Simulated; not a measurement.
CuNbSe$_{2}$ in space group P6_3/mmc (No. 194; Se on 4f, Nb on 2b, Cu on 2a) under volume change, r²SCAN+D4 in a plane-wave PAW code, shape and atoms relaxed at each volume.

| V (Å³/atom) | E − E(relaxed) (meV/atom) | P (GPa) | gap on the k-mesh (eV) |
|---|---|---|---|
| 15.978 | 62.8 | 13.96 | 0.75 |
| 16.505 | 26.2 | 8.47 | 0.73 |
| 17.032 | ___ | ___ | ___ |
| 17.559 | 0.0 | -0.01 | 0.69 |
| 18.085 | ___ | ___ | ___ |
| 18.612 | 20.7 | -5.93 | 0.63 |
| 19.139 | 44.0 | -8.16 | 0.59 |

Task: What belongs in the gaps?

Result: 
- 18.085, E − E(relaxed) (meV/atom): 5.5
- 18.085, P (GPa): -3.25
- 18.085, gap on the k-mesh (eV): 0.66
- 17.032, E − E(relaxed) (meV/atom): 6.1
- 17.032, P (GPa): 3.86
- 17.032, gap on the k-mesh (eV): 0.71

Task: What does a third-order Birch–Murnaghan fit give for V₀, B₀ and B′?

Result: V₀ = 17.56 Å³/atom, B₀ = 117 GPa, B′ = 5.0.

Task: How does the gap respond to pressure near equilibrium?

Result: dE_g/d ln V ≈ -0.9 eV, so dE_g/dP = −(dE_g/d ln V)/B₀ ≈ 7.9 meV/GPa (for the gap sampled on this mesh).

A made-up cell: Cu was put between the layers of 2H-NbSe$_{2}$; neither database checked (COD, Materials Project) lists it. Whether it is the stable phase at ambient conditions was not checked. Symmetry was held in the r²SCAN+D4 relaxation; whether a distortion lowers the energy is not shown. No spin polarisation was allowed. Scalar-relativistic: spin–orbit coupling is off unless named, which matters more the heavier the elements.

Potentials: the later of the program's two PAW sets.
